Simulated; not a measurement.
# CsCl-type HfGa

Method: PBE, scalar-relativistic; no spin polarisation; PAW, 420 eV, Γ-centred 10×10×10 mesh, 0.05 eV Gaussian smearing; PAW files: the program's generated set soft_2.

```cif
data_structure
_symmetry_space_group_name_H-M 'Pm-3m'
_symmetry_Int_Tables_number 221
_cell_length_a 3.3430
_cell_length_b 3.3430
_cell_length_c 3.3430
_cell_angle_alpha 90.000
_cell_angle_beta 90.000
_cell_angle_gamma 90.000
_cell_volume 37.36
loop_
_atom_site_label
_atom_site_type_symbol
_atom_site_symmetry_multiplicity
_atom_site_Wyckoff_symbol
_atom_site_fract_x
_atom_site_fract_y
_atom_site_fract_z
_atom_site_occupancy
Hf1 Hf 1 a 0.00000 0.00000 0.00000 1
Ga1 Ga 1 b 0.50000 0.50000 0.50000 1
```

This is a trial structure; measured cells of the compound in the Crystallography Open Database are in space group Pbcm.

The cell above was scaled in volume, its shape and atoms being fixed by the lattice's symmetry. Energies are counted from the cell above.

The cell is relaxed to zero pressure at this level.

```csv
V (Å³/atom),ΔE (meV/atom),P from the stress (GPa)
17.653,20.59,6.89
17.933,10.41,4.78
18.307,2.38,2.22
18.680,0.00,0.00
19.054,2.38,-1.95
19.428,9.04,-3.68
19.988,25.97,-6.00
20.549,50.69,-8.15
```

Q: Do the energies and the pressures agree? Compare −ΔE/ΔV between neighbouring points (1 meV/Å³ = 0.1602 GPa) with the mean of their pressures.

A: 
```csv
interval (Å³/atom),−ΔE/ΔV (GPa),mean P (GPa)
17.65 to 17.93,5.8,5.8
17.93 to 18.31,3.4,3.5
18.31 to 18.68,1.0,1.1
18.68 to 19.05,-1.0,-1.0
19.05 to 19.43,-2.9,-2.8
19.43 to 19.99,-4.8,-4.8
19.99 to 20.55,-7.1,-7.1
```
They differ by 0.09 GPa at most.

Q: What do the two routes give for V0, B0 and B0′?

A: A third-order Birch–Murnaghan fit of the energies: V0 = 18.68 Å³/atom, B0 = 105 GPa, B0′ = 4.8. A polynomial of P in ln V, with B = −dP/d ln V at P = 0: V0 = 18.68 Å³/atom, B0 = 103 GPa, B0′ = 5.3. B0′ isn't converged to its last digit.

B0·V0 = 104.6 GPa × 18.68 Å³ = 12.19 eV/atom sets the scale: near the minimum ΔE ≈ ½ B0 V0 x², with x = V/V0 − 1, and a pressure of 1.0 GPa squeezes the volume by about 1 %. At the ends of the curve: x = −5.5 % predicts 18.4 meV/atom and the run gives 20.6; x = +10.0 % predicts 61.0 meV/atom and the run gives 50.7. The lopsidedness is anharmonic: atoms resist being pushed together more than being pulled apart.

Scalar-relativistic only: spin–orbit splittings of the heavy atoms' levels are missing. The run is a metal.

Cost: 8 of the runs behind this (PBE single point; inputs of 2 atoms) took 1.3 to 8.4 s of wall time each (median 1.6 s), on 2 threads of Arm Neoverse V2. Launch command: `dft run input.yaml --threads 2 --pin off --max-ram 2662MiB --backend cpu --events-out ev --progress --plain --runs-dir out`. The hosts were shared, and the program was a development build.
